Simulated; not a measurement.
Input:

Input:
```yaml
crystal:
  lattice:
    - [6.1476002811, 0.0, 0.0]
    - [0.0, 3.6603238529, 0.0]
    - [0.0, 0.0, 6.3112835272]
  atoms:
    - { symbol: Ga, position: [0.6788893693, 0.25, 0.0766148957] }
    - { symbol: Ga, position: [0.3211106307, 0.75, 0.9233851043] }
    - { symbol: Ga, position: [0.8211106307, 0.75, 0.5766148957] }
    - { symbol: Ga, position: [0.1788893693, 0.25, 0.4233851043] }
    - { symbol: Au, position: [0.5052641486, 0.25, 0.6881090851] }
    - { symbol: Au, position: [0.4947358514, 0.75, 0.3118909149] }
    - { symbol: Au, position: [0.9947358514, 0.75, 0.1881090851] }
    - { symbol: Au, position: [0.0052641486, 0.25, 0.8118909149] }
kpoints:
  mp_grid: { grid: [7, 11, 7] }
  band_path:
    path:
      - [[0.0, 0.0, 0.0], [0.5, 0.0, 0.0], [0.5, 0.5, 0.0], [0.0, 0.5, 0.0], [0.0, 0.0, 0.0], [0.0, 0.0, 0.5], [0.5, 0.0, 0.5], [0.5, 0.5, 0.5], [0.0, 0.5, 0.5], [0.0, 0.0, 0.5]]  # Γ-X-S-Y-Γ-Z-U-R-T-Z
      - [[0.5, 0.0, 0.0], [0.5, 0.0, 0.5]]  # X-U
      - [[0.0, 0.5, 0.0], [0.0, 0.5, 0.5]]  # Y-T
      - [[0.5, 0.5, 0.0], [0.5, 0.5, 0.5]]  # S-R
    npoints: 9
hamiltonian:
  xc: r2scan
  pseudopotentials: { paw: { folder: ./paw }, kind: paw }
scf:
  n_extra_bands: 16
  convergence: { dr2_threshold: 0.0000000001 }
  occupations: { method: gaussian, width: 0.1 }
checkpoint: { write: metal.run }
output:
  forces: true
  stress: true
  eigenvalues: true
  cutoff_correction: 700 eV
  dos:
    e_range: [-15.0, 12.0]
    de: 0.05
    nscf_kmesh: { grid: [10, 17, 10] }
    projected: { site_lists: { cell: [Au, Ga] } }
```

Output (shortened):

```
Pseudopotential: Ga, paw, valence charge 13
Pseudopotential: Au, paw, valence charge 19
Functional definition: r2SCAN
Crystal: 8 atoms, lattice volume = 142.018 Å³
Basis set: ecut = 500 eV, 3581 PW (Γ), exchange–correlation on 180×108×192 points (64 copies of the dense FFT grid, shifted against one another)
Bands: 80, of which v1, the nominal top of the filled ones, is band 64 counted from 1 (63 counted from 0)
Symmetry: 8 space group operations
Space group: Pnma (ITA 62), of the structure as read, at distance tolerance 5.2e-5 Å
k-points: 96 of 539
SCF iter   1: F=—  HF=-67834.088290 eV  |F-HF|=—  |Δ(HF+E_count)|=         —  Δρ=1.49e-1  dr2=4.64e1  dr2_τ=1.45e0  ethr=3.10e-3  ⟨swp⟩=5.0  Hψ=24253  notcnv=0  defer=125
preconditioner: auto → Kerker (q_TF=auto, 2.681 Å⁻¹)
SCF iter   2: F=—  HF=-67824.225198 eV  |F-HF|=—  |Δ(HF+E_count)|=    9.86e0  Δρ=4.57e-2  dr2=4.39e0  dr2_τ=7.19e-1  ethr=3.10e-3  ⟨swp⟩=3.0  Hψ=15920  notcnv=0  defer=856
SCF iter   3: F=—  HF=-67823.550488 eV  |F-HF|=—  |Δ(HF+E_count)|=   6.75e-1  Δρ=2.14e-2  dr2=8.52e-1  dr2_τ=1.00e-2  ethr=3.10e-3  ⟨swp⟩=3.0  Hψ=14097  notcnv=0  defer=863
SCF iter   4: F=—  HF=-67823.413262 eV  |F-HF|=—  |Δ(HF+E_count)|=   1.37e-1  Δρ=6.83e-3  dr2=8.33e-2  dr2_τ=3.62e-3  ethr=6.66e-4  ⟨swp⟩=2.3  Hψ=12126  notcnv=0  defer=863
SCF iter   5: F=—  HF=-67823.398019 eV  |F-HF|=—  |Δ(HF+E_count)|=   1.52e-2  Δρ=3.44e-3  dr2=2.11e-2  dr2_τ=5.09e-4  ethr=6.51e-5  ⟨swp⟩=2.0  Hψ=11944  notcnv=0  defer=860
SCF iter   6: F=—  HF=-67823.400219 eV  |F-HF|=—  |Δ(HF+E_count)|=   2.20e-3  Δρ=1.10e-3  dr2=4.34e-3  dr2_τ=1.12e-4  ethr=1.65e-5  ⟨swp⟩=2.0  Hψ=11422  notcnv=0  defer=860
SCF iter   7: F=—  HF=-67823.399733 eV  |F-HF|=—  |Δ(HF+E_count)|=   4.86e-4  Δρ=3.00e-4  dr2=1.36e-4  dr2_τ=5.01e-6  ethr=3.39e-6  ⟨swp⟩=2.0  Hψ=9525  notcnv=0  defer=860
SCF iter   8: F=—  HF=-67823.399787 eV  |F-HF|=—  |Δ(HF+E_count)|=   5.38e-5  Δρ=7.61e-5  dr2=9.74e-6  dr2_τ=2.67e-7  ethr=1.06e-7  ⟨swp⟩=2.0  Hψ=9831  notcnv=0  defer=860
SCF iter  13: F=-67823.399816 eV  HF=-67823.399816 eV  |F-HF|=5.82e-11  |Δ(HF+E_count)|=  5.82e-11  Δρ=9.78e-8  dr2=1.14e-11  dr2_τ=2.96e-13  ethr=1.00e-12  ⟨swp⟩=11.1  Hψ=37401  notcnv=0
SCF 1 converged in 13 iterations: F = -67823.399816 eV  dr2 = 1.14e-11
NSCF: frozen V_eff on 112 k-points
NSCF: frozen V_eff on 324 k-points
SCF converged after 13 iterations
Free energy (F): -67823.399816 eV
Harris-Foulkes:  -67823.399816 eV  (|F-HF|=5.82e-11)
Internal energy: -67823.391708 eV  (E = F + TS)
E sigma→0 (E₀):  -67823.395762 eV
Entropy (-TS):   -0.008107 eV (-1.013 meV/atom)
Estimated correction to a cutoff of 700 eV: -0.008314 eV
Fermi energy:    15.284482 eV
--- Per-component energies (eV) ---
  E_band       = -1277.335543
  E_kinetic    = 2753.148885
  E_local      = -12866.834193  (includes V_loc(G=0)·N_el)
  E_nonlocal   = 20.111923
  E_hartree    = 6716.365031
  E_xc         = -1054.389387
  E_vxc        = -1399.420546  (∫ρ·V_xc dr)
  E_paw        = -47035.434072  (= ΣΔE_a)
  E_vpaw       = -3311.429316  (= ΣTr[D̂ρ^β])
  E_aug_tail   = 0.000674  (compensation charges beyond the density's cutoff)
  E_vtau       = 94.356849  (kinetic-family band-sum trace: ∫τ·v_τ [+ j·A + Jᵃ·Aᵃ] dr)
  E_ewald      = -16353.042516
  E_core_change = -3.318054  (= ΣΔE_core)
  E_smearing   = -0.008107  (= −TS)
  E_closure    = 0.000000  (closes the sum)
  Σ components = -67823.399816   (vs F -67823.399816, Δ=0.00e0)
  [band-id]    e_kinetic+e_local+e_nonlocal+2·e_hartree+e_vxc+e_vpaw+e_augmentation_tail+e_vtau = -1277.335662   (vs E_band -1277.335543, Δ=-1.19e-4)
--- Forces (eV/Å), atoms counted from 1 ---
  atom   1  Ga     0.00003382     0.00000000    -0.00001011
  atom   2  Ga    -0.00003382     0.00000000     0.00001011
  atom   3  Ga    -0.00003382     0.00000000    -0.00001011
  atom   4  Ga     0.00003382     0.00000000     0.00001011
  atom   5  Au    -0.00011515     0.00000000    -0.00024298
  atom   6  Au     0.00011515     0.00000000     0.00024298
  atom   7  Au     0.00011515     0.00000000    -0.00024298
  atom   8  Au    -0.00011515     0.00000000     0.00024298
  max |Σ_I F_I| component: 0.00e0 eV/Å
--- Stress (GPa, compression-positive) ---
        0.005933       0.000000       0.000000
        0.000000       0.004852       0.000000
        0.000000       0.000000      -0.003692
  P = ⅓ Tr σ = 0.0024 GPa (0.024 kbar)
--- Band table (eV; the first three rows and the last of 96) ---
  k-point 0: bands = ["-93.5986", "-93.5976", "-93.5962", "-93.5952", "-44.3891", "-44.3877", "-44.3507", "-44.3412", "-44.3404", "-44.3387", "-44.3281", "-44.3249", "-44.3100", "-44.3036", "-44.3029", "-44.2997", "-0.5306", "-0.5274", "-0.5242", "-0.5160", …
  k-point 1: bands = ["-93.5986", "-93.5977", "-93.5961", "-93.5952", "-44.3889", "-44.3877", "-44.3504", "-44.3423", "-44.3398", "-44.3387", "-44.3279", "-44.3250", "-44.3096", "-44.3038", "-44.3027", "-44.2998", "-0.5288", "-0.5267", "-0.5236", "-0.5158", …
  k-point 2: bands = ["-93.5985", "-93.5979", "-93.5959", "-93.5953", "-44.3886", "-44.3877", "-44.3494", "-44.3441", "-44.3394", "-44.3389", "-44.3275", "-44.3255", "-44.3086", "-44.3046", "-44.3023", "-44.3003", "-0.5248", "-0.5243", "-0.5223", "-0.5157", …
  k-point 95: bands = ["-93.5971", "-93.5970", "-93.5966", "-93.5966", "-44.3755", "-44.3755", "-44.3703", "-44.3703", "-44.3291", "-44.3289", "-44.3211", "-44.3209", "-44.3122", "-44.3121", "-44.3100", "-44.3099", "-0.5217", "-0.5210", "-0.5097", "-0.5086", …
```

Cost: about 7 core-minutes (a rough figure) on shared cores.

The first step of the workflow began from a Materials Project structure, measured or hypothetical; the Crystallography Open Database files this formula in space group No. 62, but the cells were not matched. Whether it is the stable phase at ambient conditions was not checked. The r²SCAN relaxation kept the symmetry of its start; whether a distortion lowers the energy is not shown. Scalar-relativistic: spin–orbit coupling is off unless named, which matters more the heavier the elements.

Potentials: the earlier of the program's two PAW sets. The files were generated under PBE; for other functionals the program regenerates the frozen cores, and for LDA and PBEsol the local potential too.

The program is a plane-wave DFT code.
